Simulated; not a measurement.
Input:

Input:
```yaml
crystal:
  lattice:
    - [3.1213910529, 0.0, 0.0]
    - [-1.5606955265, 2.703203947, 0.0]
    - [0.0, 0.0, 24.1306757597]
  atoms:
    - { symbol: Al, position: [0.3333333333, 0.6666666667, 0.25] }
    - { symbol: Al, position: [0.6666666667, 0.3333333333, 0.75] }
    - { symbol: Nb, position: [0.0, 0.0, 0.8431433926] }
    - { symbol: Nb, position: [0.0, 0.0, 0.1568566074] }
    - { symbol: Nb, position: [0.0, 0.0, 0.3431433926] }
    - { symbol: Nb, position: [0.0, 0.0, 0.6568566074] }
    - { symbol: Nb, position: [0.6666666667, 0.3333333333, 0.9449526604] }
    - { symbol: Nb, position: [0.3333333333, 0.6666666667, 0.0550473396] }
    - { symbol: Nb, position: [0.3333333333, 0.6666666667, 0.4449526604] }
    - { symbol: Nb, position: [0.6666666667, 0.3333333333, 0.5550473396] }
    - { symbol: C, position: [0.3333333333, 0.6666666667, 0.8917038757] }
    - { symbol: C, position: [0.6666666667, 0.3333333333, 0.1082961243] }
    - { symbol: C, position: [0.6666666667, 0.3333333333, 0.3917038757] }
    - { symbol: C, position: [0.3333333333, 0.6666666667, 0.6082961243] }
    - { symbol: C, position: [0.0, 0.0, 0.5] }
    - { symbol: C, position: [0.0, 0.0, 0.0] }
kpoints:
  mp_grid: { grid: [15, 15, 2] }
basis: { xc_grid: 2 }
hamiltonian:
  xc: pbesol
  pseudopotentials: { kind: paw }
scf:
  occupations: { method: gaussian, width: 0.05 }
relax:
  f_tol: 0.002
  max_steps: 60
  cell: { stress_tol: 0.015 }
output: { eigenvalues: true }
```

Output (shortened):

```
Pseudopotential: Al, paw, valence charge 3
Pseudopotential: Nb, paw, valence charge 13
Pseudopotential: C, paw, valence charge 4
Functional definition: PBEsol
Crystal: 16 atoms, lattice volume = 203.609 Å³
Basis set: ecut = 420 eV, 3957 PW (Γ), exchange–correlation on 48×48×324 points (8 copies of the dense FFT grid, shifted against one another)
Bands: 83, of which v1, the nominal top of the filled ones, is band 67 counted from 1 (66 counted from 0)
Symmetry: 24 space group operations
Space group: P63/mmc (ITA 194), of the structure as read, at distance tolerance 5.9e-5 Å
k-points: 54 of 450
SCF 1 converged in 8 iterations: F = -38503.093099 eV  dr2 = 2.12e-8
relax step   1: F+E_penalty+E_count = -38503.09309851 eV  Δ(F+E_penalty+E_count) = +0.000e0 eV  max|allowed force component| = 1.859e-2 eV/Å  Δτ_max = 0.0000 Å  P = -0.035 GPa  Ω = 203.609 Å³  (8 SCF iters, dr2 threshold 1.00e-7 eV, accepted)
Crystal: 16 atoms, lattice volume = 203.660 Å³
SCF 2 converged in 6 iterations: F = -38503.092994 eV  dr2 = 1.33e-8
relax step   2: F+E_penalty+E_count = -38503.09299395 eV  Δ(F+E_penalty+E_count) = +1.046e-4 eV  max|allowed force component| = 2.072e-2 eV/Å  Δτ_max = 0.0023 Å  P = -0.014 GPa  Ω = 203.660 Å³  energy of the carried Pulay correction = -5.279e-5 eV  (6 SCF …
Crystal: 16 atoms, lattice volume = 203.603 Å³
SCF 3 converged in 8 iterations: F = -38503.093140 eV  dr2 = 5.11e-12
relax step   3: F+E_penalty+E_count = -38503.09313958 eV  Δ(F+E_penalty+E_count) = -4.107e-5 eV  max|allowed force component| = 1.274e-3 eV/Å  Δτ_max = 0.0009 Å  P = +0.006 GPa  Ω = 203.603 Å³  energy of the carried Pulay correction = +5.509e-6 eV  (8 SCF iters, accepted)
Crystal: 16 atoms, lattice volume = 203.603 Å³
SCF 4 converged in 8 iterations: F = -38503.093129 eV  dr2 = 2.44e-15
relax step   4: F+E_penalty+E_count = -38503.09312937 eV  Δ(F+E_penalty+E_count) = +1.020e-5 eV  max|allowed force component| = 1.277e-3 eV/Å  Δτ_max = 0.0000 Å  P = +0.006 GPa  Ω = 203.603 Å³  stress off target by 6.93e-3 GPa  SCF on the basis re-selected at …
SCF converged after 8 iterations
Stability not checked: this state was not tested for a lower state beside it, because too few of the mixer's solves of this state at the end of the SCF gave a …
Free energy (F): -38503.093129 eV
Harris-Foulkes:  -38503.093129 eV  (|F-HF|=7.28e-12)
Internal energy: -38503.088758 eV  (E = F + TS)
E sigma→0 (E₀):  -38503.090944 eV
Entropy (-TS):   -0.004372 eV (-0.273 meV/atom)
Fermi energy:    16.790681 eV
--- Per-component energies (eV) ---
  E_band       = -510.721637
  E_kinetic    = 3749.016010
  E_local      = -10689.227632  (includes V_loc(G=0)·N_el)
  E_nonlocal   = 1139.117710
  E_hartree    = 4164.697624
  E_xc         = -1772.599165
  E_vxc        = -2129.911976  (∫ρ·V_xc dr)
  E_paw        = -25616.905020  (= ΣΔE_a)
  E_vpaw       = -909.111099  (= ΣTr[D̂ρ^β])
  E_aug_tail   = 0.000102  (compensation charges beyond the density's cutoff)
  E_ewald      = -9478.862940
  E_core_change = 1.674553  (= ΣΔE_core)
  E_smearing   = -0.004372  (= −TS)
  E_closure    = 0.000000  (closes the sum)
  Σ components = -38503.093129   (vs F -38503.093129, Δ=0.00e0)
--- Forces (eV/Å), atoms counted from 1 ---
  atom   1  Al     0.00000000     0.00000000     0.00000000
  atom   2  Al     0.00000000     0.00000000     0.00000000
  atom   3  Nb     0.00000000     0.00000000     0.00029933
  atom   4  Nb     0.00000000     0.00000000    -0.00029933
  atom   5  Nb     0.00000000     0.00000000     0.00029933
  atom   6  Nb     0.00000000     0.00000000    -0.00029933
  atom   7  Nb     0.00000000     0.00000000     0.00098482
  atom   8  Nb     0.00000000     0.00000000    -0.00098482
  atom   9  Nb     0.00000000     0.00000000     0.00098482
  atom  10  Nb     0.00000000     0.00000000    -0.00098482
  atom  11  C      0.00000000     0.00000000    -0.00127698
  atom  12  C      0.00000000     0.00000000     0.00127698
  atom  13  C      0.00000000     0.00000000    -0.00127698
  atom  14  C      0.00000000     0.00000000     0.00127698
  atom  15  C      0.00000000     0.00000000     0.00000000
  atom  16  C      0.00000000     0.00000000     0.00000000
  max |Σ_I F_I| component: 6.01e-17 eV/Å
--- Stress (GPa, compression-positive) ---
        0.006927       0.000000       0.000000
        0.000000       0.006927       0.000000
        0.000000       0.000000       0.003357
  P = ⅓ Tr σ = 0.0057 GPa (0.057 kbar)
--- Band table (eV; the first three rows and the last of 54) ---
  k-point 0: bands = ["-38.8477", "-38.8477", "-38.8026", "-38.8026", "-38.2640", "-38.2638", "-38.2637", "-38.2635", "-15.3740", "-15.3733", "-15.0573", "-15.0557", "-14.6663", "-14.6663", "-14.6663", "-14.6663", "-14.6345", "-14.6345", "-14.6345", …
  k-point 1: bands = ["-38.8477", "-38.8477", "-38.8026", "-38.8026", "-38.2639", "-38.2639", "-38.2636", "-38.2636", "-15.3737", "-15.3737", "-15.0565", "-15.0565", "-14.6663", "-14.6663", "-14.6663", "-14.6663", "-14.6345", "-14.6345", "-14.6345", …
  k-point 2: bands = ["-38.8436", "-38.8435", "-38.7992", "-38.7992", "-38.2605", "-38.2604", "-38.2602", "-38.2601", "-15.3626", "-15.3619", "-15.0547", "-15.0532", "-14.6982", "-14.6981", "-14.6760", "-14.6760", "-14.6738", "-14.6736", "-14.6400", …
  k-point 53: bands = ["-38.7261", "-38.7261", "-38.7261", "-38.7261", "-38.1734", "-38.1734", "-38.1733", "-38.1733", "-15.2476", "-15.2476", "-15.2184", "-15.2184", "-15.2184", "-15.2184", "-15.1278", "-15.1278", "-14.9509", "-14.9509", "-14.9508", …
--- Relaxed structure (3 steps of the walk, 2 accepted, 1 SCFs on fresh bases) ---
  F+E_penalty+E_count = -38503.09312937 eV   max|allowed force component| = 1.277e-3 eV/Å   (the final SCF, on the basis selected at the relaxed cell)
  cell:  # Å, volume = 203.6034 Å³
    - [3.121412545874143, 2.8867762375904206e-11, 0.0]
    - [-1.5607062729620718, 2.7032225604040336, 0.0]
    - [0.0, 0.0, 24.129709327323752]
  atoms:
    - { symbol: Al, position: [0.3333333333333333, 0.6666666666666666, 0.25000000000000006] }
    - { symbol: Al, position: [0.6666666666666666, 0.3333333333333333, 0.7500000000000002] }
    - { symbol: Nb, position: [0.0, 0.0, 0.8431791502747504] }
    - { symbol: Nb, position: [0.0, 0.0, 0.1568208497252499] }
    - { symbol: Nb, position: [0.0, 0.0, 0.3431791502747502] }
    - { symbol: Nb, position: [0.0, 0.0, 0.65682084972525] }
    - { symbol: Nb, position: [0.6666666666666666, 0.3333333333333333, 0.9449448561450864] }
    - { symbol: Nb, position: [0.3333333333333333, 0.6666666666666666, 0.055055143854913835] }
    - { symbol: Nb, position: [0.3333333333333333, 0.6666666666666666, 0.4449448561450863] }
    - { symbol: Nb, position: [0.6666666666666666, 0.3333333333333333, 0.555055143854914] }
    - { symbol: C, position: [0.3333333333333333, 0.6666666666666666, 0.8917120206303987] }
    - { symbol: C, position: [0.6666666666666666, 0.3333333333333333, 0.10828797936960163] }
    - { symbol: C, position: [0.6666666666666666, 0.3333333333333333, 0.39171202063039845] }
    - { symbol: C, position: [0.3333333333333333, 0.6666666666666666, 0.6082879793696018] }
    - { symbol: C, position: [0.0, 0.0, 0.5000000000000001] }
    - { symbol: C, position: [0.0, 0.0, 0.0] }
```

Cost: about 2.3 core-minutes (a rough figure) on shared cores.

Space group P6_3/mmc. The workflow started from a Materials Project entry (that database holds measured and hypothetical structures alike); the Crystallography Open Database copy checked does not list it. Its standing as an ambient phase is unchecked. The PBEsol relaxation kept the symmetry of its start; whether a distortion lowers the energy is not shown. The run is not spin-polarised. Spin–orbit coupling is left out wherever it is not named.

Potentials: the later of the program's two PAW sets.

The program is a plane-wave DFT code.
